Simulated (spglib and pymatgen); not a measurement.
Film: Y(NiP)2, I4/mmm (No. 139), a = b = 3.8588 Å, c = 9.3312 Å, α = β = γ = 90.00°.

Substrate: MgO, Fm-3m (No. 225), a = b = c = 4.1940 Å, α = β = γ = 90.00°; face (110).

Question: How well do low-index faces of Y(NiP)2 match MgO (110)? Give a small common cell within about 3 % in length and 1 % in angle.

Answer: This is not unique; one that fits is lattice matching after Zur and McGill, cells up to 250 Å², about 3 % in length and 1 % in angle, strain as put on the film; geometry alone, chemistry at the interface ignored.

```json
[
 {"film face": "(001)", "film meshes": "16", "substrate meshes": "19", "area (Å²)": "236.3", "side 1 (Å)": "12.23", "side 2 (Å)": "19.45", "angle (°)": "83.6", "strain 1 (%)": "+0.2", "strain 2 (%)": "-1.2"},
 {"film face": "(100)", "film meshes": "none", "substrate meshes": "–", "area (Å²)": "–", "side 1 (Å)": "–", "side 2 (Å)": "–", "angle (°)": "–", "strain 1 (%)": "–", "strain 2 (%)": "–"},
 {"film face": "(110)", "film meshes": "none", "substrate meshes": "–", "area (Å²)": "–", "side 1 (Å)": "–", "side 2 (Å)": "–", "angle (°)": "–", "strain 1 (%)": "–", "strain 2 (%)": "–"},
 {"film face": "(101)", "film meshes": "11", "substrate meshes": "18", "area (Å²)": "223.9", "side 1 (Å)": "10.27", "side 2 (Å)": "22.39", "angle (°)": "76.7", "strain 1 (%)": "+1.7", "strain 2 (%)": "+2.6"}
]
```

MgO: Coordinates from mp-1265 of the Materials Project (computed, not measured).

Coordinates from mp-568940 of the Materials Project (computed, not measured). (spglib and pymatgen; tolerance 0.01 Å.)
